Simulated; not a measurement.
SrZrO₃:
```xyz
10
Lattice="2.9322 1.6929 4.7692 -2.9322 1.6929 4.7692 0.0000 -3.3858 4.7692" Properties=species:S:1:pos:R:3 pbc="T T T"
Sr     0.0000     0.0000     3.8096
Sr     0.0000     0.0000    10.9634
Zr     0.0000     0.0000     0.1638
Zr     0.0000     0.0000     7.3176
O      1.6511     0.4928     6.0691
O     -1.2524     1.1835     6.0691
O     -0.3987    -1.6763     6.0691
O      0.3987     1.7095     8.4537
O     -1.6798    -0.5095     8.4537
O      1.2811    -1.2001     8.4537
```

Relaxed with PBE. Special points in fractions of this cell's reciprocal vectors: Γ (0.000, 0.000, 0.000); T (0.500, 0.500, 0.500); H2 (0.749, 0.251, 0.500); H0 (0.500, -0.251, 0.251); L (0.500, 0.000, 0.000); S0 (0.375, -0.375, 0.000); S2 (0.625, 0.000, 0.375); F (0.500, 0.000, 0.500).

### Question
List the band energies nearest the valence-band maximum at these points for PBE with spin–orbit coupling (plane waves, PAW).

### Answer
In eV from the valence-band maximum; about four levels below and three above (degenerate sets whole), none deeper than 8.9 eV; points with the same levels are listed once.

```
k                     below                above
--  -----------------------  -------------------
Γ   -0.21 -0.21 -0.09 -0.09  3.72 3.72 3.76 3.76
T   -0.51 -0.51 -0.51 -0.51  5.26 5.26 5.26 5.26
H2  -0.32 -0.32 -0.31 -0.31  4.80 4.80 4.83 4.83
L   -0.30 -0.30 -0.30 -0.30  5.10 5.10 5.11 5.11
S0  -0.51 -0.50 -0.08 -0.08       4.45 4.47 5.11
F     -0.24 -0.24 0.00 0.00  4.01 4.01 5.12 5.12
```

Space group R3c. The start of the workflow was typed in or built on a structure type; neither database checked (COD, Materials Project) lists it. COD files the formula under space group No. 62, 63, 221, so this cell is another polymorph or a model. Its standing as an ambient phase is unchecked. The PBE relaxation kept the symmetry of its start; its stability against distortions is not shown here. The run is not spin-polarised.

Potentials: the later of the program's two PAW sets.
